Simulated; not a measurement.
The relaxed structure here is a generated cell of GaIr: the first start was made by placing the elements on the sites of a structure type, and the end was not matched to a known phase here, so it may be hypothetical.

The end point of a relaxation of GaIr. Level of theory: PBEsol (plane waves to 420 eV, PAW, scalar-relativistic).

```cif
data_Ga3Ir3
_chemical_formula_sum 'Ir3 Ga3'
_space_group_name_H-M_alt 'P 1'
_space_group_IT_number 1
_cell_length_a 5.37768
_cell_length_b 5.37768
_cell_length_c 4.04091
_cell_angle_alpha 90.000
_cell_angle_beta 90.000
_cell_angle_gamma 120.000
loop_
_space_group_symop_operation_xyz
  'x, y, z'
loop_
_atom_site_label
_atom_site_type_symbol
_atom_site_fract_x
_atom_site_fract_y
_atom_site_fract_z
_atom_site_occupancy
Ir1 Ir 0.00000 0.50000 0.00000 1
Ir2 Ir 0.50000 0.00000 0.00000 1
Ir3 Ir 0.50000 0.50000 0.00000 1
Ga1 Ga 0.66667 0.33333 0.50000 1
Ga2 Ga 0.33333 0.66667 0.50000 1
Ga3 Ga 0.00000 0.00000 0.00000 1
```

**Question.** Determine the symmetry and give the standard cell with its independent sites.

**Answer.** Space group P6/mmm (No. 191); a = b = 5.3777 Å, c = 4.0409 Å, α = β = 90.00°, γ = 120.00°

| atom | site | symmetry | x | y | z |
|---|---|---|---|---|---|
| Ir | 3f | mmm | 0.0000 | 0.5000 | 0.0000 |
| Ga | 2d | -6m2 | 0.3333 | 0.6667 | 0.5000 |
| Ga | 1a | 6/mmm | 0.0000 | 0.0000 | 0.0000 |

This is the AFLOW prototype AB_hP6_191_f_ad (B35, as in CoSn).

**Question.** Give the shortest distances between elements (the closest pairs, up to four, under 3.6 Å).

**Answer.** Ga–Ir 2.55 Å; Ir–Ir 2.69 Å; Ga–Ga 3.10 Å.

```yaml
volume_per_atom: 16.87 Å³
band_gap: no gap (metallic)
Density of states at the Fermi level: about 0.88 states/eV/atom (0.05 eV Fermi–Dirac broadening, 10×10×12 k-mesh)
```

No spin polarisation in the result.

The run could not lose the symmetry of its start: the end is stationary, and may be a saddle point rather than a minimum.

All atoms sit on sites fixed by symmetry, so only the cell could relax.
